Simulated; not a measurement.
**Varying the input for CdF2**

The reference input for the program (plane-wave DFT with PAW):

```yaml
crystal:
  lattice:
    - [0.0, 2.694, 2.694]
    - [2.694, 0.0, 2.694]
    - [2.694, 2.694, 0.0]
  atoms:
    - { symbol: Cd, position: [0.0, 0.0, 0.0] }
    - { symbol: F, position: [0.25, 0.25, 0.25] }
    - { symbol: F, position: [0.75, 0.75, 0.75] }
basis:
  ecutwfc: 420
kpoints:
  mp_grid: { grid: [6, 6, 6] }
hamiltonian:
  xc: pbe
scf:
  occupations: { method: gaussian, width: 0.1 }
output:
  forces: true
  stress: true
  eigenvalues: true
```

Command:

```bash
dft run input.yaml --threads 1 --pin off --max-ram 1331MiB --backend cpu --events-out ev --progress --plain --runs-dir out
```

The run converges in 6 SCF iterations on 16 irreducible k-points: pressure 5.46 GPa, gap on the sampled k-points 3.12 eV. Time: 1.7 s on 1 thread of Arm Neoverse N1, with other jobs on the host, peak memory 0.27 GiB.

These settings were drawn at random to show what each does; none of the numbers is a converged property of the crystal. Each trial's input is given as a difference from the reference's; energies are extrapolated to zero smearing where there is one, and pressure is positive in compression. Charged cells sit in a uniform background, and their pressures hang on that convention.

Trial 1:

```diff
 hamiltonian:
+  hubbard: { sites: [{ species: Cd, l: d, u_eff: 4.6 }] }
```

What does the program give?

The run converges in 8 SCF iterations on 16 irreducible k-points: pressure 5.55 GPa, gap on the sampled k-points 3.27 eV. It took 3.2 s. Under a U the state reached may not be the lowest.

Trial 2:

```diff
 basis:
-  ecutwfc: 420
+  ecutwfc: 320
 kpoints:
+  band_path: { path: [[0, 0, 0], [0.5, 0, 0], [0.5, 0.5, 0.5]], npoints: 8 }
 hamiltonian:
-  xc: pbe
+  xc: lda
```

How does this run end?

The run converges in 7 SCF iterations on 16 irreducible k-points: pressure -5.83 GPa, gap on the sampled k-points 2.81 eV. It took 1.9 s. It warns that the cutoff lies under the recommended one, 420 eV for these potentials.

Trial 3:

```diff
 basis:
-  ecutwfc: 420
+  ecutwfc: "15 Ha"
 kpoints:
-  mp_grid: { grid: [6, 6, 6] }
+  mp_grid: { grid: [6, 6, 6], shift: [0.5, 0.5, 0.5] }
 output:
+  dos: { method: smearing }
```

What happens?

The run converges in 6 SCF iterations on 28 irreducible k-points: energy 2.96 meV per atom above the reference, pressure 5.45 GPa, gap on the sampled k-points 3.41 eV. It took 2.9 s. It warns that the cutoff lies under the recommended one, 420 eV for these potentials; that the mesh lowers the symmetry.

Trial 4:

```diff
+total_charge: 0.25
 basis:
+  precision: f64
 kpoints:
-  mp_grid: { grid: [6, 6, 6] }
+  mp_grid: { grid: [1, 1, 1] }
 hamiltonian:
-  xc: pbe
+  xc: pbesol
 scf:
+  mixing: { beta: 0.11, preconditioner: local_kerker, q_tf: 0.99 }
+  initial_density: { chi_scale: 0, normalization: atom }
+  max_iter: 75
 output:
-  forces: true
-  stress: true
+  forces: false
+  stress: false
+  optics: { e_range: [0, 10], sigma: 0.2 }
```

What does the program give?

The run converges in 11 SCF iterations on 1 irreducible k-point: no gap. It took 5.8 s. It warns that optics were asked on partly filled bands.

Trial 5 (atom left out):

```diff
 crystal:
   atoms:
-    - { symbol: F, position: [0.25, 0.25, 0.25] }
 kpoints:
-  mp_grid: { grid: [6, 6, 6] }
+  mp_grid: { grid: [4, 4, 4], shift: [0.5, 0.5, 0] }
 hamiltonian:
-  xc: pbe
+  xc: revpbe
```

How does this run end?

The run converges in 7 SCF iterations on 11 irreducible k-points: pressure 5.37 GPa, no gap. It took 2 s. It warns that the mesh lowers the symmetry.

Trial 6 (volume scaled):

```diff
 crystal:
   lattice:
-    - [0.0, 2.694, 2.694]
-    - [2.694, 0.0, 2.694]
-    - [2.694, 2.694, 0.0]
+    - [0.0, 2.5040102741, 2.5040102741]
+    - [2.5040102741, 0.0, 2.5040102741]
+    - [2.5040102741, 2.5040102741, 0.0]
-basis:
-  ecutwfc: 420
+basis: {}
 kpoints:
-  mp_grid: { grid: [6, 6, 6] }
+  mp_grid: { kspacing: 1.2 }
 hamiltonian:
+  pseudopotentials: { kind: nc }
 scf:
+  lower_state_search: standard
```

How does this run end?

The run converges in 7 SCF iterations on 3 irreducible k-points: at 1320 eV, the cutoff that these potentials take when none is typed, pressure 49.38 GPa, gap on the sampled k-points 4.00 eV. It took 1.8 s.

Trial 7:

```diff
 hamiltonian:
-  xc: pbe
+  xc: rpbe
 scf:
-  occupations: { method: gaussian, width: 0.1 }
+  occupations: { method: tetrahedron_uncorrected }
+  n_extra_bands: 1
+  mixing: { ndim: -1 }
+  initial_density: { chi_scale: 0, normalization: atom }
+  max_iter: 60
```

What happens?

The program refuses the input:

```text
Error: YAML parse error: error: line 19 column 19: invalid u64
```

Next try, with these keys changed back:

```diff
 scf:
-  mixing: { ndim: -1 }
-  initial_density: { chi_scale: 0, normalization: atom }
```

The run converges in 6 SCF iterations on 16 irreducible k-points: pressure 10.26 GPa, gap on the sampled k-points 3.32 eV. It took 1.6 s. It warns that the printed bands weren't solved further after the SCF.

Trial 8 (strained):

```diff
 crystal:
   lattice:
-    - [0.0, 2.694, 2.694]
-    - [2.694, 0.0, 2.694]
-    - [2.694, 2.694, 0.0]
+    - [-0.0037767475, 2.6198961867, 2.7352433486]
+    - [2.7035314706, 0.1003705317, 2.6310960695]
+    - [2.7869868369, 2.5992042739, 0.0169151654]
 hamiltonian:
-  xc: pbe
+  xc: lda
```

What happens?

The run converges in 6 SCF iterations on 112 irreducible k-points: pressure -0.92 GPa, largest force 0.164 eV/Å, gap on the sampled k-points 2.85 eV. It took 7 s.

Trial 9:

```diff
-basis:
-  ecutwfc: 420
+basis: {}
 kpoints:
-  mp_grid: { grid: [6, 6, 6] }
+  mp_grid: { grid: [4, 4, 4], shift: [0.25, 0.25, 0.25] }
 hamiltonian:
-  xc: pbe
+  xc: blyp
 scf:
-  occupations: { method: gaussian, width: 0.1 }
+  occupations: { method: tetrahedron }
```

How does this run end?

The run converges in 6 SCF iterations on 20 irreducible k-points: pressure 8.57 GPa, gap on the sampled k-points 3.32 eV. It took 2.3 s. It warns that the printed bands weren't solved further after the SCF; that the mesh lowers the symmetry; that forces and stress under tetrahedra may miss the energy's slope.

Trial 10:

```diff
 basis:
-  ecutwfc: 420
+  ecutrho_ratio: 10
 kpoints:
-  mp_grid: { grid: [6, 6, 6] }
+  mp_grid: { grid: [4, 4, 4], shift: [0.25, 0.25, 0.25] }
 scf:
-  occupations: { method: gaussian, width: 0.1 }
+  occupations: { method: fermi_dirac, width: 0.031 }
```

What does the program give?

The run converges in 6 SCF iterations on 20 irreducible k-points: energy 0.09 meV per atom above the reference, pressure 5.46 GPa, gap on the sampled k-points 3.28 eV. It took 2.6 s. It warns that the mesh lowers the symmetry.

Trial 11 (one atom moved):

```diff
 crystal:
   atoms:
-    - { symbol: Cd, position: [0.0, 0.0, 0.0] }
+    - { symbol: Cd, position: [0.0371195249, 0.0371195249, -0.0371195249] }
 scf:
-  occupations: { method: gaussian, width: 0.1 }
+  occupations: { method: tetrahedron }
```

What happens?

The run converges in 5 SCF iterations on 30 irreducible k-points: energy 35.6 meV per atom above the reference, pressure 7.62 GPa, largest force 1.068 eV/Å, gap on the sampled k-points 3.09 eV. It took 3.5 s. It warns that the printed bands weren't solved further after the SCF; that forces and stress under tetrahedra may miss the energy's slope.

Trial 12:

```diff
 basis:
-  ecutwfc: 420
+  ecutwfc: "17 Ha"
 hamiltonian:
+  pseudopotentials: { kind: nc }
 scf:
+  lower_state_search: standard
+  n_extra_bands: 12
```

How does this run end?

The run converges in 8 SCF iterations on 16 irreducible k-points: pressure -7.58 GPa (unreliable at so low a cutoff), gap on the sampled k-points 1.68 eV. It took 2.1 s. It warns that the cutoff lies under the recommended one, 1320 eV for these potentials.